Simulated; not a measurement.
Is this Zr3TiC4 stable against decomposition?

Theory: DFT PBE, scalar-relativistic, plane waves, PAW. All cells share a 420 eV cutoff and Γ-centred k meshes spaced at most about 0.3 Å⁻¹ (about 0.25 or finer for metals, 2π included). No spin polarisation.

Energies over the elements count from the elements' standard structures at the same level, with no fitted energy shifts.

All energies are static (0 K, no zero-point motion). The reference form of C is held partly by dispersion forces, which this level lacks.

The competitors are the elements and 10 reference phases of this chemical system (from databases or known types, among them Ti2C, Ti3C2, Ti8C5, TiC, Zr10C9, ZrC, ZrTi, ZrTi2), relaxed at the same level; other known phases may be missing.

The candidate was reached from: Zr and Ti ordered on rock salt sites.

```cif
data_structure
_symmetry_space_group_name_H-M 'Cmmm'
_symmetry_Int_Tables_number 65
_cell_length_a 6.5377
_cell_length_b 9.2430
_cell_length_c 3.2756
_cell_angle_alpha 90.000
_cell_angle_beta 90.000
_cell_angle_gamma 90.000
_cell_volume 197.94
loop_
_atom_site_label
_atom_site_type_symbol
_atom_site_symmetry_multiplicity
_atom_site_Wyckoff_symbol
_atom_site_fract_x
_atom_site_fract_y
_atom_site_fract_z
_atom_site_occupancy
Zr1 Zr 2 a 0.00000 0.00000 0.00000 1
Zr2 Zr 4 f 0.25000 0.25000 0.50000 1
Ti1 Ti 2 b 0.50000 0.00000 0.00000 1
C1 C 4 i 0.50000 0.24518 0.00000 1
C2 C 4 h 0.25966 0.00000 0.50000 1
```

**Question.** Into what would it decompose?

**Answer.** Its formation energy is -0.800 eV/atom. The lowest competing mixture at this composition is this:

| phase | space group | source | share of atoms | ΔE_f (eV/atom) |
| --- | --- | --- | --- | --- |
| TiC | Fm-3m (No. 225) | textbook type | 0.2500 | -0.831 |
| ZrC | Fm-3m (No. 225) | textbook type | 0.7500 | -0.858 |

The mixture lies at -0.851 eV/atom, and the candidate lies 51 meV/atom above it. The candidate matches no cell in the subsets of the Crystallography Open Database and the Materials Project at hand. It is metastable at best. Checks: no imaginary mode on a 1×1×2 q mesh.
